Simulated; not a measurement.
Li$_{2}$Te:
```
Li2Te
1.0
    0.00000     3.22216     3.22216
    3.22216     0.00000     3.22216
    3.22216     3.22216     0.00000
Li Te
2 1
Direct
  0.25000   0.25000   0.25000
  0.75000   0.75000   0.75000
  0.00000   0.00000   0.00000
```

Relaxed with PBEsol. Special points in fractions of this cell's reciprocal vectors: Γ (0.000, 0.000, 0.000); X (0.500, 0.000, 0.500); U (0.625, 0.250, 0.625); K (0.375, 0.375, 0.750); L (0.500, 0.500, 0.500); W (0.500, 0.250, 0.750).

Question: List the band energies nearest the valence-band maximum at these points for plane-wave PAW PBEsol.

Answer: In eV from the valence-band maximum; about four levels below and three above (degenerate sets whole), none deeper than 8.9 eV; points with the same levels are listed once.

```json
[
 {"k": "Γ", "below": "0.00 0.00 0.00", "above": "3.14 4.41 4.41 4.41"},
 {"k": "X", "below": "-2.50 -1.53 -1.53", "above": "2.35 4.55 9.23 9.23"},
 {"k": "U", "below": "-2.26 -2.21 -1.26", "above": "3.31 5.76 7.45"},
 {"k": "L", "below": "-3.04 -0.58 -0.58", "above": "4.16 4.73 4.73"},
 {"k": "W", "below": "-2.08 -2.08 -1.85", "above": "4.47 5.41 6.41 6.41"}
]
```

Space group Fm-3m (anti-fluorite). The cell was relaxed with PBEsol under the symmetry of its start; of distortions, only those at the zone centre were tested. Scalar-relativistic: spin–orbit coupling is off unless named, which matters more the heavier the elements.

Potentials: the later of the program's two PAW sets.
